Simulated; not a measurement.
Screening candidate structures of Si2Mo5

Theory: DFT PBE, scalar-relativistic, plane waves, PAW. The screen uses 420 eV, coarse Γ-centred meshes (up to 0.6 Å⁻¹ on the start cell), Gaussian smearing of 0.2 eV, tolerances of 0.08 eV/Å and 0.8 GPa and 16 steps at most, with the symmetry of each start kept. No spin polarisation. Energies are free energies per atom, good to about 0.1 eV/atom between metallic cells, end volumes are rough, and groups of ends are read at 0.1 Å.

The candidates are structure types from databases with the species swapped, cells proposed by chemical analogy and random cells on Wyckoff sites, with guessed sizes.

| # | made from | sites | V start (Å³/atom) |
| --- | --- | --- | --- |
| 1 | random sites (P4/mmm) | Si 2f; Mo 4j, 1b | 18.8 |
| 2 | random sites (P6/mmm) | Si 2c; Mo 3g, 1b, 1a | 16.9 |
| 3 | random sites (R-3m) | Si 3a, 3b; Mo 9d, 6c | 21.1 |
| 4 | proposed by analogy (Cmmm) | Si 4e; Mo 4k, 2b, 4j | 16.4 |
| 5 | random sites (P-62m) | Si 2d; Mo 3g, 1a, 1b | 18.3 |
| 6 | random sites (P6/mmm) | Si 2c; Mo 3f, 1a, 1b | 17.6 |
| 7 | random sites (P6/mmm) | Si 1a, 1b; Mo 3f, 2e | 17.4 |
| 8 | Ga2Te5 cell (I4/m) | Si 4d; Mo 8h, 2a | 18.7 |
| 9 | random sites (F-43m) | Si 4a, 4c; Mo 4d, 16e | 17.5 |
| 10 | random sites (F-43m) | Si 4c, 4d; Mo 16e, 4a | 16.9 |
| 11 | Ta2O5 cell (Pmmm) | Si 1d, 1a; Mo 2q, 1h, 1b, 1e | 19.4 |
| 12 | random sites (P4/mmm) | Si 1d, 1a; Mo 4i, 1c | 19.0 |
| 13 | random sites (P4/mmm) | Si 1c, 1b; Mo 4o, 1a | 16.6 |
| 14 | random sites (P6/mmm) | Si 2e; Mo 4h, 1b | 20.8 |
| 15 | proposed by analogy (P4/mbm) | Si 4h; Mo 8i, 2d | 16.4 |
| 16 | random sites (P6/mmm) | Si 1b, 1a; Mo 3g, 2e | 17.3 |
| 17 | random sites (P6/mmm) | Si 2d; Mo 4h, 1a | 16.8 |
| 18 | random sites (P6/mmm) | Si 2e; Mo 2c, 1a, 2d | 18.8 |
| 19 | random sites (P6/mmm) | Si 1b, 1a; Mo 3f, 2d | 16.5 |
| 20 | proposed by analogy (I4/mcm) | Si 8h; Mo 4b, 16k | 16.4 |
| 21 | random sites (F-43m) | Si 4c, 4d; Mo 16e, 4b | 18.8 |

Question: Rank the ends, and say which starts fall together.

Answer: The lowest end has space group Cmmm (No. 65) and 14.9 Å³/atom; only candidate 4 reaches it. The lowest start before relaxing, candidate 20, ends close behind. 1 other end lies within 0.1 eV/atom of it, so the top isn't resolved yet.

| # | E start (eV/atom) | E end (eV/atom) | end group | V end (Å³/atom) | finished | same end as |
| --- | --- | --- | --- | --- | --- | --- |
| 4 | 0.11 | 0.00 | Cmmm | 14.9 | yes | - |
| 20 | 0.10 | 0.07 | I4/mcm | 15.5 | yes | - |
| 12 | 0.61 | 0.24 | P4/mmm | 15.8 | yes | - |
| 8 | 1.65 | 0.35 | I4/mmm | 15.4 | yes | - |
| 3 | 2.90 | 0.36 | R-3m | 15.7 | yes | - |
| 15 | 0.47 | 0.40 | P4/mbm | 15.3 | yes | - |
| 19 | 1.04 | 0.49 | P6/mmm | 16.1 | yes | - |
| 14 | 2.01 | 0.55 | P6/mmm | 18.3 | yes | - |
| 2 | 2.12 | 0.69 | P6/mmm | 16.5 | yes | - |
| 17 | 9.29 | 0.96 | P6/mmm | 18.4 | stopped early | - |
| 18 | 1.28 | 1.10 | P6/mmm | 17.7 | yes | - |
| 1 | 4.73 | 1.10 | P4/mmm | 19.2 | stopped early | - |
| 13 | 3.51 | 1.52 | P4/mmm | 20.3 | yes | - |
| 11 | 1.68 | 1.57 | Pmmm | 20.1 | yes | - |
| 7 | 6.75 | 2.04 | P6/mmm | 29.4 | yes | - |
| 16 | 5.93 | 2.04 | P6/mmm | 29.4 | yes | 7 |
| 9 | 3.88 | 2.12 | F-43m | 22.6 | yes | - |
| 21 | 3.58 | 2.14 | F-43m | 22.0 | yes | - |
| 10 | 5.64 | 2.14 | F-43m | 22.0 | yes | 21 |
| 5 | 5.07 | 2.26 | P-62m | 28.9 | yes | - |
| 6 | 8.67 | 3.35 | P6/mmm | 31.0 | yes | - |

Energies count from the lowest end; groups are read at 0.1 Å. Cells stopped early, at the step cap or the time limit, are upper bounds. Ends are matched loosely, so a merged end can be a slightly distorted copy, and ends listed apart can be strained forms of one structure.

The runs shown took about 16 CPU minutes on Arm Neoverse V2, a shared host. Some structure types and database cells were kept out of the candidates from the start, so a known form may be missing.
